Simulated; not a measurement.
Input file for the program:

Input:
```yaml
crystal:
  lattice:
    - [0.0, 3.3095442962, 3.3095442962]
    - [3.3095442962, 0.0, 3.3095442962]
    - [3.3095442962, 3.3095442962, 0.0]
  atoms:
    - { symbol: Te, position: [0.25, 0.25, 0.25] }
    - { symbol: Cd, position: [0.0, 0.0, 0.0] }
kpoints:
  mp_grid: { grid: [7, 7, 7] }
basis: { xc_grid: 2 }
hamiltonian:
  xc: pbe
  pseudopotentials: { kind: paw }
scf:
  occupations: { method: gaussian, width: 0.01 }
relax:
  f_tol: 0.01
  max_steps: 60
  cell: { stress_tol: 0.004 }
output: { eigenvalues: true }
```

Output (shortened):

```
Pseudopotential: Te, paw, valence charge 16
Pseudopotential: Cd, paw, valence charge 20
Functional definition: PBE
Crystal: 2 atoms, lattice volume = 72.499 Å³
Basis set: ecut = 420 eV, 1411 PW (Γ), exchange–correlation on 64×64×64 points (8 copies of the dense FFT grid, shifted against one another)
Bands: 22, of which v1, the nominal top of the filled ones, is band 18 counted from 1 (17 counted from 0)
Symmetry: 24 space group operations
Space group: F-43m (ITA 216), of the structure as read, at distance tolerance 4.2e-5 Å
k-points: 20 of 343 (time reversal used)
SCF iter   1: F=—  HF=-15235.338038 eV  |F-HF|=—  |Δ(HF+E_count)|=         —  Δρ=1.43e-3  dr2=3.81e-3  ethr=1.77e-3  ⟨swp⟩=6.2  Hψ=2097  notcnv=0
preconditioner: auto → none
SCF iter   2: F=—  HF=-15235.337251 eV  |F-HF|=—  |Δ(HF+E_count)|=   7.88e-4  Δρ=5.22e-4  dr2=2.03e-4  ethr=1.06e-5  ⟨swp⟩=3.0  Hψ=940  notcnv=0
SCF iter   3: F=—  HF=-15235.337318 eV  |F-HF|=—  |Δ(HF+E_count)|=   6.75e-5  Δρ=1.91e-4  dr2=2.81e-5  ethr=5.64e-7  ⟨swp⟩=3.0  Hψ=880  notcnv=0
SCF iter   4: F=—  HF=-15235.337358 eV  |F-HF|=—  |Δ(HF+E_count)|=   3.99e-5  Δρ=8.52e-5  dr2=7.62e-6  ethr=7.80e-8  ⟨swp⟩=2.5  Hψ=752  notcnv=0
SCF iter   5: F=—  HF=-15235.337373 eV  |F-HF|=—  |Δ(HF+E_count)|=   1.50e-5  Δρ=2.39e-5  dr2=4.98e-7  ethr=2.12e-8  ⟨swp⟩=2.0  Hψ=662  notcnv=0
SCF iter   6: F=-15235.337375 eV  HF=-15235.337375 eV  |F-HF|=4.09e-8  |Δ(HF+E_count)|=   2.15e-6  Δρ=3.09e-6  dr2=8.68e-9  ethr=2.78e-10  ⟨swp⟩=6.8  Hψ=2034  notcnv=0
SCF 1 converged in 6 iterations: F = -15235.337375 eV  dr2 = 8.68e-9
relax step   1: F+E_penalty+E_count = -15235.33737527 eV  Δ(F+E_penalty+E_count) = +0.000e0 eV  max|allowed force component| = 7.401e-17 eV/Å  Δτ_max = 0.0000 Å  P = -0.010 GPa  Ω = 72.499 Å³  (6 SCF iters, dr2 threshold 1.00e-7 eV, accepted)
Crystal: 2 atoms, lattice volume = 72.472 Å³
iter 1 solved again at ethr=4.51e-10 eV; its pass at ethr=3.10e-3 eV (dr2=1.62e-7 eV) is discarded
SCF iter   1: F=—  HF=-15235.337383 eV  |F-HF|=—  |Δ(HF+E_count)|=         —  Δρ=6.97e-6  dr2=3.10e-8  ethr=4.51e-10  ⟨swp⟩=3.0  Hψ=2504  notcnv=0
preconditioner: auto → none
SCF iter   2: F=—  HF=-15235.337382 eV  |F-HF|=—  |Δ(HF+E_count)|=   1.71e-6  Δρ=2.52e-6  dr2=3.60e-9  ethr=8.62e-11  ⟨swp⟩=2.0  Hψ=614  notcnv=0
SCF iter   3: F=—  HF=-15235.337382 eV  |F-HF|=—  |Δ(HF+E_count)|=   7.91e-9  Δρ=6.60e-7  dr2=3.16e-10  ethr=1.00e-11  ⟨swp⟩=2.0  Hψ=620  notcnv=0
SCF iter   4: F=-15235.337382 eV  HF=-15235.337382 eV  |F-HF|=1.47e-10  |Δ(HF+E_count)|=   1.20e-9  Δρ=2.44e-7  dr2=4.07e-11  ethr=1.00e-12  ⟨swp⟩=5.0  Hψ=1482  notcnv=0
SCF 2 converged in 4 iterations: F = -15235.337382 eV  dr2 = 4.07e-11
relax step   2: F+E_penalty+E_count = -15235.33738162 eV  Δ(F+E_penalty+E_count) = -6.355e-6 eV  max|allowed force component| = 3.036e-17 eV/Å  Δτ_max = 0.0000 Å  P = +0.003 GPa  Ω = 72.472 Å³  energy of the carried Pulay correction = +5.735e-6 eV  (4 SCF …
Crystal: 2 atoms, lattice volume = 72.472 Å³
iter 1 solved again at ethr=9.34e-8 eV; its pass at ethr=3.10e-3 eV (dr2=3.36e-5 eV) is discarded
SCF iter   1: F=—  HF=-15235.337376 eV  |F-HF|=—  |Δ(HF+E_count)|=         —  Δρ=5.92e-7  dr2=1.44e-10  ethr=9.34e-8  ⟨swp⟩=4.0  Hψ=3308  notcnv=0
preconditioner: auto → none
SCF iter   2: F=—  HF=-15235.337382 eV  |F-HF|=—  |Δ(HF+E_count)|=   5.71e-6  Δρ=6.97e-7  dr2=2.49e-10  ethr=4.00e-13 (applied; sched 1.00e-12)  ⟨swp⟩=4.0  Hψ=1343  notcnv=0
SCF iter   3: F=—  HF=-15235.337382 eV  |F-HF|=—  |Δ(HF+E_count)|=  4.37e-11  Δρ=3.09e-7  dr2=4.39e-11  ethr=6.93e-13 (applied; sched 1.00e-12)  ⟨swp⟩=2.0  Hψ=540  notcnv=0
SCF iter   4: F=—  HF=-15235.337382 eV  |F-HF|=—  |Δ(HF+E_count)|=  3.09e-11  Δρ=1.09e-7  dr2=5.99e-12  ethr=1.22e-13 (applied; sched 1.00e-12)  ⟨swp⟩=2.0  Hψ=623  notcnv=0
SCF iter   5: F=—  HF=-15235.337382 eV  |F-HF|=—  |Δ(HF+E_count)|=  3.64e-12  Δρ=1.21e-8  dr2=2.02e-13  ethr=1.66e-14 (applied; sched 1.00e-12)  ⟨swp⟩=2.2  Hψ=786  notcnv=0
SCF iter   6: F=-15235.337382 eV  HF=-15235.337382 eV  |F-HF|=0.00e0  |Δ(HF+E_count)|=    0.00e0  Δρ=7.83e-9  dr2=3.00e-14  ethr=1.00e-12  ⟨swp⟩=4.9  Hψ=1460  notcnv=0
SCF 3 converged in 6 iterations: F = -15235.337382 eV  dr2 = 3.00e-14
relax step   3: F+E_penalty+E_count = -15235.33738162 eV  Δ(F+E_penalty+E_count) = -4.911e-11 eV  max|allowed force component| = 2.429e-17 eV/Å  Δτ_max = 0.0000 Å  P = +0.003 GPa  Ω = 72.472 Å³  stress off target by 2.95e-3 GPa  SCF on the basis re-selected …
basis re-selected at this cell: Δ(F+E_penalty+E_count) = -4.911e-11 eV, ΔP = +0.000 GPa vs the last step
the relaxation is at rest under the 24 symmetry operations that the run kept from its start: a minimum is not shown …
SCF converged after 6 iterations
Stability not checked: this state was not tested for a lower state beside it, because too few of the mixer's solves of this state at the end of the SCF gave a …
Free energy (F): -15235.337382 eV
Harris-Foulkes:  -15235.337382 eV  (|F-HF|=0.00e0)
Internal energy: -15235.337382 eV  (E = F + TS)
E sigma→0 (E₀):  -15235.337382 eV
Fermi energy:    6.895114 eV
--- Per-component energies (eV) ---
  E_band       = -815.122299
  E_kinetic    = 684.556650
  E_local      = -5555.656534  (includes V_loc(G=0)·N_el)
  E_nonlocal   = -276.739465
  E_hartree    = 2789.304584
  E_xc         = -300.459465
  E_vxc        = -324.987126  (∫ρ·V_xc dr)
  E_paw        = -8746.046189  (= ΣΔE_a)
  E_vpaw       = -920.904818  (= ΣTr[D̂ρ^β])
  E_aug_tail   = -0.000159  (compensation charges beyond the density's cutoff)
  E_ewald      = -3830.296803
  E_smearing   =  0.000000  (= −TS)
  E_closure    = 0.000000  (closes the sum)
  Σ components = -15235.337382   (vs F -15235.337382, Δ=0.00e0)
  [band-id]    e_kinetic+e_local+e_nonlocal+2·e_hartree+e_vxc+e_vpaw+e_augmentation_tail = -815.122285   (vs E_band -815.122299, Δ=1.38e-5)
--- Forces (eV/Å), atoms counted from 1 ---
  atom   1  Te     0.00000000     0.00000000     0.00000000
  atom   2  Cd     0.00000000     0.00000000     0.00000000
  max |Σ_I F_I| component: 4.39e-17 eV/Å
--- Stress (GPa, compression-positive) ---
        0.002945       0.000000       0.000000
        0.000000       0.002945       0.000000
        0.000000       0.000000       0.002945
  P = ⅓ Tr σ = 0.0029 GPa (0.029 kbar)
--- Band table (eV; the first three rows and the last of 20) ---
  k-point 0: bands = ["-95.3765", "-56.4387", "-56.4387", "-56.4387", "-29.2866", "-29.2866", "-29.2866", "-29.2807", "-29.2807", "-4.2308", "-1.4804", "-1.4804", "-1.4804", "-1.2633", "-1.2633", "6.6027", "6.6027", "6.6027", "7.1874", "11.2554", "11.2554", "11.2554"]
  k-point 1: bands = ["-95.3765", "-56.4387", "-56.4387", "-56.4387", "-29.2866", "-29.2866", "-29.2866", "-29.2806", "-29.2806", "-4.1662", "-1.4686", "-1.4686", "-1.4244", "-1.2640", "-1.2640", "5.2179", "6.4504", "6.4504", "8.1913", "11.2326", "11.4983", "11.4983"]
  k-point 2: bands = ["-95.3765", "-56.4387", "-56.4387", "-56.4387", "-29.2866", "-29.2865", "-29.2865", "-29.2806", "-29.2806", "-4.0211", "-1.4448", "-1.4448", "-1.2624", "-1.2624", "-1.2437", "3.6902", "6.1530", "6.1530", "8.4840", "11.8183", "11.8183", "12.1919"]
  k-point 19: bands = ["-95.3765", "-56.4388", "-56.4388", "-56.4387", "-29.2866", "-29.2865", "-29.2862", "-29.2806", "-29.2805", "-3.7955", "-1.3847", "-1.3726", "-1.2881", "-1.2594", "-0.7962", "2.7242", "4.3632", "4.9923", "10.2017", "11.3316", "12.4315", "13.3228"]
--- Relaxed structure (2 steps of the walk, 2 accepted, 1 SCFs on fresh bases) ---
  F+E_penalty+E_count = -15235.33738162 eV   max|allowed force component| = 2.429e-17 eV/Å   (the final SCF, on the basis selected at the relaxed cell)
  cell:  # Å, volume = 72.4724 Å³
    - [0.0, 3.3091322530087957, 3.3091322530087957]
    - [3.3091322530087957, 0.0, 3.3091322530087957]
    - [3.3091322530087957, 3.3091322530087957, 0.0]
  atoms:
    - { symbol: Te, position: [0.25, 0.25, 0.25] }
    - { symbol: Cd, position: [0.0, 0.0, 0.0] }
```

Cost: very roughly 13 core-seconds on shared cores.

Symmetry was held in the PBE relaxation. Spin–orbit coupling is left out wherever it is not named.

Potentials: the later of the program's two PAW sets.

The program is a plane-wave DFT code.
